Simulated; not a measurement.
KF2:
```yaml
crystal:
  lattice:
    - [4.98104, 0.00000, 0.00000]
    - [0.00000, 4.98104, 0.00000]
    - [0.00000, 0.00000, 4.93441]
  atoms:
    - { symbol: K, position: [0.50000, 0.50000, 0.00000] }
    - { symbol: K, position: [0.00000, 0.00000, 0.50000] }
    - { symbol: F, position: [0.86272, 0.86272, 0.00000] }
    - { symbol: F, position: [0.13728, 0.13728, 0.00000] }
    - { symbol: F, position: [0.63728, 0.36272, 0.50000] }
    - { symbol: F, position: [0.36272, 0.63728, 0.50000] }
```
The run is spin-polarised, in the one order tried: ferromagnetic.

Relaxed with PBEsol.

**Question.** Give charges, moments and volumes of the independent atoms from Bader basins, PBEsol (plane waves, PAW).

**Answer.** 

```
atom  Bader charge (e)  Bader moment (μB)  Bader volume (Å³)
----  ----------------  -----------------  -----------------
K1               +0.90               0.01               20.8
F3               -0.45               0.49               19.0
```

Space group P4_2/mnm. The first step of the workflow began from a Materials Project structure, measured or hypothetical; the Crystallography Open Database copy checked does not list it. Its standing as an ambient phase is unchecked. The PBEsol relaxation kept the symmetry of its start; whether a distortion lowers the energy is not shown. The final state is ferromagnetic, the only order run, not a proven ground state. No Hubbard U is applied.

Potentials: the later of the program's two PAW sets.
